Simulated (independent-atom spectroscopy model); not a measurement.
## X-ray reflectivity of AlAs / MgO / Pd / BaTiO₃ / SrTiO₃

Model calculation of the specular X-ray reflectivity by Parratt recursion with Névot-Croce roughness and Henke factors; no beam divergence or background; θ is the grazing angle of incidence, not 2θ. Photon energy 10000 eV; layers from the top.

```
 layer  density (g/cm³)  thickness (nm)  roughness of its top (nm)
  AlAs             3.36            25.3                       0.66
   MgO             3.22            38.7                       0.73
    Pd            10.25            20.1                       0.62
BaTiO₃             5.53            30.4                       0.61
SrTiO₃             5.12       substrate                       0.24
```

(θ (°), log₁₀ R): (0.060, -0.01), (0.070, -0.01), (0.080, -0.01), (0.090, -0.01), (0.100, -0.01), (0.110, -0.01), (0.120, -0.01), (0.130, -0.01), (0.140, -0.02), (0.150, -0.02), (0.160, -0.02), (0.170, -0.03), (0.180, -0.03), (0.190, -0.05), (0.200, -0.08), (0.210, -0.44), (0.220, -0.14), (0.230, -0.60), (0.240, -0.14), (0.250, -0.17), (0.260, -0.32), (0.270, -0.16), (0.280, -0.17), (0.290, -0.27), (0.300, -0.21), (0.310, -0.17), (0.320, -0.25), (0.330, -0.36), (0.340, -0.31), (0.350, -0.34), (0.360, -0.59), (0.370, -1.02), (0.380, -1.20), (0.390, -1.30), (0.400, -1.26), (0.410, -1.37), (0.420, -1.43), (0.430, -1.17), (0.440, -1.10), (0.450, -1.36), (0.460, -1.90), (0.470, -1.95), (0.480, -1.89), (0.490, -2.04), (0.500, -2.19), (0.510, -2.40), (0.520, -2.57), (0.530, -2.04), (0.540, -1.74), (0.550, -1.78)

The reflectivity stays below one half from 0.33° on. Away from its ends the grid shows 9 minima deeper than 0.02 in log₁₀ R, and log₁₀ R is -1.8 at 0.55°. Above the critical angle this step would barely resolve the fastest fringes.
